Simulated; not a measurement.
KNbO$_{3}$ (cubic perovskite)

```yaml
crystal:
  lattice:
    - [4.02640, 0.00000, 0.00000]
    - [0.00000, 4.02640, 0.00000]
    - [0.00000, 0.00000, 4.02640]
  atoms:
    - { symbol: K, position: [0.00000, 0.00000, 0.00000] }
    - { symbol: Nb, position: [0.50000, 0.50000, 0.50000] }
    - { symbol: O, position: [0.00000, 0.50000, 0.50000] }
    - { symbol: O, position: [0.50000, 0.50000, 0.00000] }
    - { symbol: O, position: [0.50000, 0.00000, 0.50000] }
```

In each cell atom 1 (K, nearest neighbour O at 2.847 Å; its periodic images, 4.0 Å or more away, move with it) moves by s·(0.707, 0.707, 0.000) (along Cartesian [110]), the rest being held.

These are PBE (plane waves to 420 eV, PAW, scalar-relativistic) values and carry that method's errors. k mesh 7×7×7 (Γ-centred), Fermi-Dirac smearing 0.05 eV. Energies are smeared free energies. F∥ is the force on the atom along that direction. KNbO3 is run without spin polarisation. KNbO3 was relaxed with its symmetry unable to fall. This is a high-temperature form of KNbO3. The zero of ΔE is the undisplaced structure.

```csv
s (Å),ΔE (eV/cell),F∥ (eV/Å)
-0.570,…,3.298
-0.456,0.444,2.254
-0.342,0.233,1.485
-0.228,…,…
-0.114,…,0.423
0.000,0.000,0.000
0.114,…,-0.423
0.228,…,…
0.342,0.233,-1.485
0.456,0.444,-2.254
0.570,…,-3.298
```

Task: Fill in the missing entries.

Result: 
- -0.570, ΔE (eV/cell): 0.757
- -0.228, ΔE (eV/cell): 0.098
- -0.228, F∥ (eV/Å): 0.898
- -0.114, ΔE (eV/cell): 0.024
- 0.114, ΔE (eV/cell): 0.024
- 0.228, ΔE (eV/cell): 0.098
- 0.228, F∥ (eV/Å): -0.898
- 0.570, ΔE (eV/cell): 0.757

(A displaced cell: forces are minus the slopes of the energy, force constants its curvatures, and phonons follow from these.)
